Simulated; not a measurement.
Values for one crystal, relaxed and computed with PBEsol (plane waves, PAW); other levels are named.

| Property | Value |
|---|---|
| Volume per atom | 10.33 Å³ |
| Band gap | 2.12 eV (indirect) |
| Debye temperature from the elastic constants | 1140 K |
| HSE06 gap on the PBEsol cell | 3.14 eV |
| Bulk modulus (Birch–Murnaghan fit) | 222 GPa |
| Hole effective mass, band 1 of 2 at the edge | 3.6 along x, 1.6 along z (mₑ) |
| Elastic constants (relaxed ions, GPa) | C11 = 497, C12 = 114, C13 = 58.7, C33 = 545, C44 = 157 |

**Question.** Pick the material that matches.
(A) CdSiN2, R-3m (Cd on 3a, Si on 3b, N on 6c)
(B) SiCO4, I-4 (Si on 2a, C on 2c, O on 8g)
(C) SiC, 4H polytype
(D) SiO2, Pbcn (Si on 4c, O on 8d)

**Answer.** C, SiC, 4H polytype

Space group P6_3mc (4H polytype). The cell was relaxed with PBEsol under the symmetry of its start.

Potentials: the earlier of the program's two PAW sets. The files were generated under PBE; for other functionals the program regenerates the frozen cores, and for LDA and PBEsol the local potential too.
